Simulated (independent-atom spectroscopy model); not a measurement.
# Electron backscattering and penetration of NdAlO₃

Material: NdAlO₃, density 6.808 g/cm³ (from a cell in the Crystallography Open Database). Simulated by single-scattering Monte Carlo in a thick homogeneous target (6000 tracks per energy, so values carry statistical noise): Dirac partial-wave elastic cross sections of free atoms and continuous slowing down by the Joy-Luo formula, without straggling or secondary electrons. Tracks are followed down to 3 % of the beam energy or 100 eV, whichever is larger.

Beam tilt 30° from the normal.

```
beam (keV)  backscatter coefficient  mean exit energy / beam energy  depth holding 99 % of tracks (nm)  median deposition depth (nm)  radius holding 90 % of exits (nm)
        10                     0.37                            0.72                                430                           130                                240
        25                     0.37                            0.73                               1900                           560                               1100
        50                     0.39                            0.73                               6100                          1800                               3400
```

Run: 2.7 s of CPU time on 1 thread of Intel(R) Xeon(R) Processor @ 2.60GHz (shared host), peak memory 0.87 GiB.
